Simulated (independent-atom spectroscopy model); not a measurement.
# X-ray reflectivity of MoS₂ / MgO

Model calculation of the specular X-ray reflectivity by Parratt recursion with Névot-Croce roughness and Henke factors; no beam divergence or background; θ is the grazing angle of incidence, not 2θ. Photon energy 8047.8 eV; layers from the top.

```
layer  density (g/cm³)  thickness (nm)  roughness of its top (nm)
 MoS₂             4.96            48.1                       0.66
  MgO             3.58       substrate                       0.62
```

```
θ (°)  log₁₀ R
 0.07    -0.01
 0.09    -0.01
 0.11    -0.02
 0.13    -0.02
 0.15    -0.03
 0.17    -0.03
 0.19    -0.04
 0.21    -0.04
 0.23    -0.05
 0.25    -0.06
 0.27    -0.08
 0.29    -0.11
 0.31    -0.24
 0.33    -0.64
 0.35    -0.84
 0.37    -1.14
 0.39    -1.12
 0.41    -1.49
 0.43    -1.55
 0.45    -1.50
 0.47    -1.79
 0.49    -1.98
 0.51    -1.83
 0.53    -1.94
 0.55    -2.27
 0.57    -2.27
 0.59    -2.15
 0.61    -2.29
 0.63    -2.61
 0.65    -2.56
 0.67    -2.44
 0.69    -2.57
 0.71    -2.88
 0.73    -2.85
 0.75    -2.70
 0.77    -2.80
 0.79    -3.10
 0.81    -3.15
 0.83    -2.97
 0.85    -3.00
```

The reflectivity stays below one half from 0.33° on. Away from its ends the grid shows 7 minima deeper than 0.02 in log₁₀ R, and log₁₀ R is -3.0 at 0.85°.
